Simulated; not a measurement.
**Sensitivity of the gradients in Na4NbGaSi3O12 to the input**

This input was run with an electronic-structure code:

```yaml
crystal:
  lattice:
    - [4.5305437628, 2.615710661, 7.40045234]
    - [-4.5305437628, 2.615710661, 7.40045234]
    - [0.0, -5.231421322, 7.40045234]
  atoms:
    - { symbol: Na, position: [0.88475949, 0.62122127, 0.2379491] }
    - { symbol: Na, position: [0.62122127, 0.2379491, 0.88475949] }
    - { symbol: Na, position: [0.2379491, 0.88475949, 0.62122127] }
    - { symbol: Na, position: [0.38475949, 0.7379491, 0.12122127] }
    - { symbol: Na, position: [0.7379491, 0.12122127, 0.38475949] }
    - { symbol: Na, position: [0.12122127, 0.38475949, 0.7379491] }
    - { symbol: Na, position: [0.49526392, 0.49526392, 0.49526392] }
    - { symbol: Na, position: [0.99526392, 0.99526392, 0.99526392] }
    - { symbol: Nb, position: [0.64669347, 0.64669347, 0.64669347] }
    - { symbol: Nb, position: [0.14669347, 0.14669347, 0.14669347] }
    - { symbol: Ga, position: [0.35097104, 0.35097104, 0.35097104] }
    - { symbol: Ga, position: [0.85097104, 0.85097104, 0.85097104] }
    - { symbol: Si, position: [0.54519989, 0.96314243, 0.24744141] }
    - { symbol: Si, position: [0.96314243, 0.24744141, 0.54519989] }
    - { symbol: Si, position: [0.24744141, 0.54519989, 0.96314243] }
    - { symbol: Si, position: [0.04519989, 0.74744141, 0.46314243] }
    - { symbol: Si, position: [0.74744141, 0.46314243, 0.04519989] }
    - { symbol: Si, position: [0.46314243, 0.04519989, 0.74744141] }
    - { symbol: O, position: [0.51645067, 0.14071247, 0.27364098] }
    - { symbol: O, position: [0.14071247, 0.27364098, 0.51645067] }
    - { symbol: O, position: [0.27364098, 0.51645067, 0.14071247] }
    - { symbol: O, position: [0.01645067, 0.77364098, 0.64071247] }
    - { symbol: O, position: [0.77364098, 0.64071247, 0.01645067] }
    - { symbol: O, position: [0.64071247, 0.01645067, 0.77364098] }
    - { symbol: O, position: [0.49198423, 0.85797544, 0.72660394] }
    - { symbol: O, position: [0.85797544, 0.72660394, 0.49198423] }
    - { symbol: O, position: [0.72660394, 0.49198423, 0.85797544] }
    - { symbol: O, position: [0.99198423, 0.22660394, 0.35797544] }
    - { symbol: O, position: [0.22660394, 0.35797544, 0.99198423] }
    - { symbol: O, position: [0.35797544, 0.99198423, 0.22660394] }
    - { symbol: O, position: [0.43245796, 0.22685145, 0.57472967] }
    - { symbol: O, position: [0.22685145, 0.57472967, 0.43245796] }
    - { symbol: O, position: [0.57472967, 0.43245796, 0.22685145] }
    - { symbol: O, position: [0.93245796, 0.07472967, 0.72685145] }
    - { symbol: O, position: [0.07472967, 0.72685145, 0.93245796] }
    - { symbol: O, position: [0.72685145, 0.93245796, 0.07472967] }
    - { symbol: O, position: [0.56122293, 0.77717905, 0.42754922] }
    - { symbol: O, position: [0.77717905, 0.42754922, 0.56122293] }
    - { symbol: O, position: [0.42754922, 0.56122293, 0.77717905] }
    - { symbol: O, position: [0.06122293, 0.92754922, 0.27717905] }
    - { symbol: O, position: [0.92754922, 0.27717905, 0.06122293] }
    - { symbol: O, position: [0.27717905, 0.06122293, 0.92754922] }
kpoints:
  mp_grid: { grid: [1, 1, 1] }
scf:
  occupations: { method: fermi_dirac, width: 0.02 }
  mixing: { preconditioner: kerker_dos }
hamiltonian:
  xc: pbe
  pseudopotentials: { kind: paw }
output:
  forces: true
  stress: true
  populations: true
  efg:
    quadrupole_moments_barn: { Na: 0.104, Nb: -0.32, Ga: 0.107, O: -0.02558 }
    contact_densities: true
```

It converged. Of its output the block on the nuclei alone is shown, without the SCF iterations, energies, forces and stress (one atom of each set):

```
--- PAW observables at the nuclei: V_zz in 10²¹ V/m², potentials from the cell's mean, atoms counted from 1 ---
  atom   1  Na V_zz =    -1.200694   η = 0.5045   by run symmetry: allowed   C_q = -3.0194 MHz
            electrostatic potential = -978.621794 V   contact ρ = 5904.086777 e/Å³
  atom   7  Na V_zz =    -1.316310   η = 0.0000   by run symmetry: allowed   C_q = -3.3101 MHz
            electrostatic potential = -978.551432 V   contact ρ = 5904.099749 e/Å³
  atom   9  Nb V_zz =    +2.220582   η = 0.0000   by run symmetry: allowed   C_q = -17.1819 MHz
            electrostatic potential = -6128.787199 V   contact ρ = 540932.890911 e/Å³
  atom  11  Ga V_zz =    +2.300690   η = 0.0000   by run symmetry: allowed   C_q = +5.9525 MHz
            electrostatic potential = -4129.216546 V   contact ρ = 187372.751420 e/Å³
  atom  13  Si V_zz =    +2.573479   η = 0.7809   by run symmetry: allowed
            electrostatic potential = -1357.046951 V   contact ρ = 12802.552590 e/Å³
  atom  19  O  V_zz =    +7.720870   η = 0.1249   by run symmetry: allowed   C_q = -4.7755 MHz
            electrostatic potential = -621.645531 V   contact ρ = 2155.425722 e/Å³
  atom  25  O  V_zz =    +5.212253   η = 0.2176   by run symmetry: allowed   C_q = -3.2239 MHz
            electrostatic potential = -620.519390 V   contact ρ = 2155.936939 e/Å³
  atom  31  O  V_zz =    +6.912813   η = 0.3178   by run symmetry: allowed   C_q = -4.2757 MHz
            electrostatic potential = -621.639375 V   contact ρ = 2155.537585 e/Å³
  atom  37  O  V_zz =    +5.700076   η = 0.0629   by run symmetry: allowed   C_q = -3.5256 MHz
            electrostatic potential = -620.762664 V   contact ρ = 2155.455804 e/Å³
```

Problem. Can these gradients be trusted, and how do they compare with a run on standard settings?

Solution. Not as converged values. Against the standard input the change is `kpoints.mp_grid.grid`: [3, 3, 3] → [1, 1, 1]; `scf.mixing.preconditioner`: not typed → kerker_dos. A site carries the number of its first atom; V_zz in 10²¹ V/m².

```csv
site,atom,V_zz standard,η standard,V_zz here,η here
Na1,1,-1.14,0.50,-1.20,0.50
Na7,7,-1.24,0.00,-1.32,0.00
Nb,9,2.33,0.00,2.22,0.00
Ga,11,2.27,0.00,2.30,0.00
Si,13,2.57,0.71,2.57,0.78
O19,19,7.80,0.16,7.72,0.12
O25,25,5.25,0.17,5.21,0.22
O31,31,6.97,0.32,6.91,0.32
O37,37,5.70,0.04,5.70,0.06
```

The largest change of V_zz is on Nb, from 2.33 to 2.22. In per cent, |V_zz| changes by +6 on Na, -5 on Nb, +1 on Ga, 0 on Si, -1 to 0 on O (all sites that start above 0.5). SCF iterations: 8 and 9. In the changed run the k-mesh is coarser than the standard one, so its values aren't converged ones.

On the reference run: The largest force is 0.5 eV/Å, so the atoms aren't at the calculated equilibrium and relaxing them would move these values. Without spin–orbit coupling (the program notes it for Nb) the gradients can shift by some per cent, and by up to a factor of two, as the program warns.

Time and hardware: of two timed runs behind this (inputs of 42 atoms), the shorter needed 22 s of wall time and the longer 2.2 min, on one thread of Intel Xeon Platinum 8259CL (Skylake/Cascade Lake). Launch command: `dft run input.yaml --threads 1 --pin off --max-ram 2560MiB --backend cpu --events-out ev --progress --plain --runs-dir out`. The hosts were shared, so the times are rough. The program was a development build.
